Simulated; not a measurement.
TiO2:
```yaml
crystal:
  lattice:
    - [4.78107, 0.00000, 0.00000]
    - [0.00000, 4.86155, 0.00000]
    - [-0.87474, 0.00000, 4.92557]
  atoms:
    - { symbol: Ti, position: [0.27862, 0.44497, 0.71365] }
    - { symbol: Ti, position: [0.72138, 0.55503, 0.28635] }
    - { symbol: Ti, position: [0.72138, 0.94497, 0.78635] }
    - { symbol: Ti, position: [0.27862, 0.05503, 0.21365] }
    - { symbol: O, position: [0.44384, 0.74141, 0.96931] }
    - { symbol: O, position: [0.55616, 0.25859, 0.03069] }
    - { symbol: O, position: [0.55616, 0.24141, 0.53069] }
    - { symbol: O, position: [0.44384, 0.75859, 0.46931] }
    - { symbol: O, position: [0.06517, 0.32783, 0.34676] }
    - { symbol: O, position: [0.93483, 0.67217, 0.65324] }
    - { symbol: O, position: [0.93483, 0.82783, 0.15324] }
    - { symbol: O, position: [0.06517, 0.17217, 0.84676] }
```

This is the PBEsol-relaxed structure. Cartesian axes are those of the cell as given.

Problem. All from PBEsol (plane waves, PAW), unless another level is named. Predict the smallest direct gap on the standard path.

Solution. 2.35 eV.

Problem. Predict the electron effective mass.

Solution. 1.2, 1.5, 6.7 mₑ (principal values).

Problem. Give the formation energy from the elements (no fitted shifts).

Solution. -3.06 eV/atom.

Problem. Give the HSE06 gap on the PBEsol cell.

Solution. 3.79 eV.

Problem. Predict the valence-band maximum.

Solution. off the standard path, at k = (-0.026, 0.000, 0.052) in fractions of the reciprocal vectors.

Space group P2_1/c. The workflow started from a Materials Project entry (that database holds measured and hypothetical structures alike); the Crystallography Open Database files this formula in space group No. 14, but the cells were not matched. It is not the phase usual at ambient conditions (space group No. 61, 136, 141). The PBEsol relaxation kept the symmetry of its start; whether a distortion lowers the energy is not shown. The run is not spin-polarised. The references are the lowest solids computed at this level, not always the standard phases (solids in place of the gases).

Potentials: the earlier of the program's two PAW sets. The files were generated under PBE; for other functionals the program regenerates the frozen cores, and for LDA and PBEsol the local potential too.
